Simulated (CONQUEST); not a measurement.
Consider a self-consistent single point of Si (P6_3/mmc, 8 atoms in the cell; from Materials Project mp-165, changed as shown).

```
CELL_PARAMETERS angstrom
      3.75469     0.00000     0.00000
      0.00000     6.50332     0.00000
      0.00000     0.00000     6.20597
ATOMIC_POSITIONS crystal
  Si 0.00000 0.33333 0.06301
  Si 0.50000 0.16667 0.93699
  Si 0.50000 0.16667 0.56301
  Si 0.00000 0.33333 0.43699
  Si 0.50000 0.83333 0.06301
  Si 0.00000 0.66667 0.93699
  Si 0.00000 0.66667 0.56301
  Si 0.50000 0.83333 0.43699
```

Level of theory: LDA (PW92), numerical atomic orbitals double-zeta with polarisation (the shipped basis), PseudoDojo norm-conserving potentials made for LDA (CONQUEST).

CONQUEST settings:

| setting | value |
|---|---|
| basis | DZP |
| Diag.MPMeshX, Y, Z | 6 4 4 |
| potentials | PseudoDojo norm-conserving LDA |
| Grid.GridCutoff | 70 Ha |
| DM.SolutionMethod | diagon |
| Diag.kT | 0.000735 Ha |
| Diag.GammaCentred | true |
| minE.SCTolerance | 1.0e-07 |
| SC.MaxIters | 100 |
| SC.LinearMixingFactor | 0.5 |
| AtomMove.TypeOfRun | static |

Results:

| Property | Value |
|---|---|
| Number of valence electrons | 32 |
| Number of bands | 104 |
| Number of k-points after the program's reduction | 74 |
| Size of the basis | 104 |
| Number of SCF iterations | 7 |
| FFT grid | 32 × 48 × 48 |
| Free energy E − TS | -926.8066 eV |
| Top of the valence band (on the code's own zero) | -5.52 eV |
| Gap on the k-point mesh | 0.19 eV |
| Pressure | 5.04 GPa |

Gaps are taken between levels on the mesh.

For comparison: a first run was changed to give this one (lattice scaled by 0.98), and from it to this one the free energy rises by 13.5 meV/atom, the pressure goes from -0.97 to 5.04 GPa and the gap on the mesh goes from 0.319 to 0.188 eV.

The program uses no crystal symmetry, so grid and mesh can part values that symmetry would make equal. The atom-centred basis is finite, which shifts total energies, pressures and gaps against plane waves. The structure comes from a collection of computed structures, made at another level of theory; the collection holds predicted forms beside known ones.

Cost on one core: very roughly 50 core-seconds.
